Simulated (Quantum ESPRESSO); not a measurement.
```yaml
crystal:
  lattice:
    - [3.97557, 2.29530, 2.61654]
    - [-3.97557, 2.29530, 2.61654]
    - [0.00000, -4.59059, 2.61654]
  atoms:
    - { symbol: Si, position: [0.71567, 0.28433, 0.50000] }
    - { symbol: Si, position: [0.50000, 0.71567, 0.28433] }
    - { symbol: Si, position: [0.28433, 0.50000, 0.71567] }
    - { symbol: O, position: [0.30949, 0.69051, 0.50000] }
    - { symbol: O, position: [0.50000, 0.30949, 0.69051] }
    - { symbol: O, position: [0.69051, 0.50000, 0.30949] }
    - { symbol: O, position: [0.00000, 0.33352, 0.66648] }
    - { symbol: O, position: [0.66648, 0.00000, 0.33351] }
    - { symbol: O, position: [0.33352, 0.66648, 0.00000] }
```
Geometry: a computed entry of the Materials Project; it was not checked against measured cells. It is SiO2 in R32; whether this form has been observed was not checked. Stability against distortions was not tested. Forces on the atoms reach 0.26 eV/Å at this level.

A lattice sum over point charges, one formal value an element (Si +4, O -2), with no Sternheimer factor, costs far less than a self-consistent run. Taken along the main axis of each site's self-consistent tensor, it gives:

| site | V along that axis, point charges (a.u.) |
|---|---|
| Si (atoms 1, 2, 3) | -0.020 |
| O1 (atoms 4, 5, 6) | 0.353 |
| O2 (atoms 7, 8, 9) | 0.434 |

How do the values of PBE PAW (JTH datasets; density from pw.x of a modified build of Quantum ESPRESSO, gradients reconstructed from it by a script) compare?


```json
[
 {"site": "Si", "Vzz, PAW (a.u.)": "0.144", "PAW over point charges": "-7.1"},
 {"site": "O1", "Vzz, PAW (a.u.)": "0.873", "PAW over point charges": "2.5"},
 {"site": "O2", "Vzz, PAW (a.u.)": "0.940", "PAW over point charges": "2.2"}
]
```
Along that axis the sign differs on Si.  Cores are frozen. Against all-electron runs on small test molecules, this scheme's |Vzz| missed by −6 % on Si, −2 to +6 % on O.
